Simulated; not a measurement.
LiZn: stiffness from a series of strains

```yaml
crystal:
  lattice:
    - [0.00000, 3.11100, 3.11100]
    - [3.11100, 0.00000, 3.11100]
    - [3.11100, 3.11100, 0.00000]
  atoms:
    - { symbol: Li, position: [0.50000, 0.50000, 0.50000] }
    - { symbol: Li, position: [0.75000, 0.75000, 0.75000] }
    - { symbol: Zn, position: [0.00000, 0.00000, 0.00000] }
    - { symbol: Zn, position: [0.25000, 0.25000, 0.25000] }
```

Atoms are numbered in the order listed.

The cell comes from COD entry 1539532, which wasn't checked; take it as a given geometry. It is an old determination, and later ones may differ.

Level of theory: DFT, LDA, all-electron LAPW, scalar-relativistic.

Numerical set-up: a Γ-centred 9×9×9 k mesh, Fermi–Dirac smearing of 0.08 eV, basis error target 0.5 meV/atom, no spin polarisation.

The strain is applied along the Cartesian axes of the cell as listed (the other components stay zero). Fractional coordinates are held (clamped ions).

σ is the change of stress from the unstrained cell, whose pressure is -5.67 GPa (positive in compression); in σ tension is positive, so slopes are stress–strain coefficients at that pressure. In a metal the k mesh adds noise.

Only quantities that a quadratic follows smoothly over the whole series are listed; rougher ones are left out.

```
    εzz  σzz (GPa)  σxx (GPa)
-0.0200      -0.99      -0.40
 0.0000       0.00       0.00
 0.0100       0.44       0.18
 0.0200       0.85       0.36
```

Problem. Fit the series and read off the stiffness at zero strain.

Solution. Least-squares fits y = p0 + p1 x + p2 x² to the rows give σzz (GPa): p1 = 46, p2 = -170; σxx (GPa): p1 = 19, p2 = -45. So C11 = 46 GPa and C12 = 19 GPa, which gives B = (C11 + 2 C12)/3 = 28 GPa.

Problem. One run, at εzz = -0.0100, is withheld. Predict its row.

Solution. The fits give -0.48, -0.20; the run gave -0.47, -0.20.

Time and hardware: 5 timed runs behind this (inputs of 4 atoms) needed 46 to 57 s of wall time each (median 55 s), on one thread of Arm Neoverse V1 or Intel Xeon Platinum 8259CL (Skylake/Cascade Lake). Launch command: `dft run input.yaml --threads 1 --pin off --max-ram 4096MiB --backend cpu --events-out ev --progress --plain --runs-dir out`. The hosts were shared, and the program was a development build.
